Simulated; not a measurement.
# WC-type CmTe

Computed with an electronic-structure code (plane waves, PAW, 420 eV cutoff): PBE+U (U_eff = 4 eV on Cm 5f) with spin–orbit coupling, two-component spinors, Γ-centred 10×10×8 mesh, 0.05 eV Gaussian smearing. The datasets are the program's generated set soft_2.

```
Cm Te
1.0
     4.16903    0.00000    0.00000
    -2.08452    3.61049    0.00000
     0.00000    0.00000    4.15360
Cm Te
1 1
Direct
  0.00000 0.00000 0.00000
  0.66667 0.33333 0.50000
```

This is a trial structure: such lanthanide and actinide compounds mostly take the rock-salt structure.

Magnetic state: ferromagnetic, site spin moments Cm 6.18 μB, along [001] (Cartesian), which lowers the symmetry.

The cell is relaxed to zero pressure at this level.

Path: Γ–M–K–Γ–A–L–H–A | L–M | H–K, with Γ = (0.000, 0.000, 0.000), M = (0.500, 0.000, 0.000), K = (0.333, 0.333, 0.000), A = (0.000, 0.000, 0.500), L = (0.500, 0.000, 0.500), H = (0.333, 0.333, 0.500) in reciprocal vectors of the calculation's cell.

**Question.** Is it a metal or an insulator, and if it has a gap, where are the band edges on this path?

**Answer.** A metal: bands cross the Fermi level.

Bands as a text map, energy in eV from the Fermi level (dashes), each leg drawn with the same width:
```
  1.71 |****************************** ************  ****
  1.50 | **      ******  ****         *    *  **   **  **
  1.29 |   *   * ****   *    *       **  **   *    ******
  1.07 |****    *  * *** *    *      **        *   *     
  0.86 |        ** **   * *   *    **  *      *          
  0.64 |*         * *  * ** ** ****      ***** *        *
  0.43 |       *          **            *                
  0.21 |         *         *                    *      * 
  0.00 |---**-*----*-*--**--**-------------*----------*--
 -0.21 |  *  *  *                    **   *      *****   
 -0.43 | *            *             *                    
 -0.64 |*      *    *  *      *    *   *      *          
 -0.86 |                *      ****      *  ** *         
 -1.07 |                                *       *        
 -1.29 |   ** *      *                                   
 -1.50 |* *  *         *                         **      
 -1.71 | *            *   ***              *             
 -1.93 |******        ****** *            *      **      
 -2.14 | * ****      *   * **             **     **      
 -2.36 |*     *     * *********          ***    *        
 -2.57 | **    *    ***      *           **    *         
 -2.79 |*  *   ***** * *       *        *     *         *
 -3.00 |**  ***   * * **      * ** *******  ***  ***   **
 -3.21 | *     *      * *       ******** *  **  ** ** ** 
 -3.43 |        *  *                           **   **   
 -3.64 |  *      *             *     ** *      *   ** *  
 -3.86 |          *  *   *          *  *      *      * **
 -4.07 |  *                     ****    *   ***      **  
        Γ    M    K    Γ    A    L    H    AL     MH    K
```

With a Hubbard U or exact exchange the result depends on the state in which the open shell ends, and a lower one can't be excluded. Site moments are of spin, integrated over Gaussian weights of 0.5 Å, which gives about a tenth less on f atoms than spheres do. No antiparallel order was tried.

On the Cm 5f shell the spin moment is 6.65 μB and the orbital moment 0.15 μB, parallel to it, 6.80 μB net (projected on atomic orbitals, along the moments' axis).

Run time: the run behind this (2 atoms in its input, 2 SCF iterations) needed 58 s of wall time on 4 threads (processor not recorded). The program was a development build.
